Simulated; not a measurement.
Formation energies at 0 K from r²SCAN in a plane-wave PAW code, against the elements in the same set-up, with no fitted corrections:

```
phase                                       ΔH_f (eV/atom)
------------------------------------------  --------------
Ni3Ge, Cu3Au type                                   -0.246
Ni2Ge, Pnma (Ni on 4c, Ni on 4c, Ge on 4c)          -0.260
NiGe, Pnma (Ni on 4c, Ge on 4c)                     -0.265
```

Q: Is Ni5Ge3, C2/c (Pearson symbol mS32) stable against these phases and the elements? Estimate its formation energy too.

A: Its ΔH_f is -0.272 eV/atom. The lowest competing mixture is 0.75 Ni2Ge + 0.25 NiGe (fractions of atoms). Ni5Ge3 lies 10 meV/atom below that mixture and is stable within this set. The full set behind this holds at least three quarters of the ordered compounds of these elements in the selection from the Crystallography Open Database that was checked; others could change the result.

Standing as an ambient phase not checked: Ni5Ge3, C2/c (Pearson symbol mS32); Ni3Ge, Cu3Au type; Ni2Ge, Pnma (Ni on 4c, Ni on 4c, Ge on 4c). Began spin-polarised and lost the moments: NiGe, Pnma (Ni on 4c, Ge on 4c). All cells were relaxed under the symmetry of their starts (and spin orders); stability against distortions was not tested throughout. Rows with no word on spin ran without spin polarisation. Scalar-relativistic: spin–orbit coupling is off unless named, which matters more the heavier the elements.

Potentials: the later of the program's two PAW sets.

Formation energies count from the lowest solids of the elements computed at the same level, not from gases.
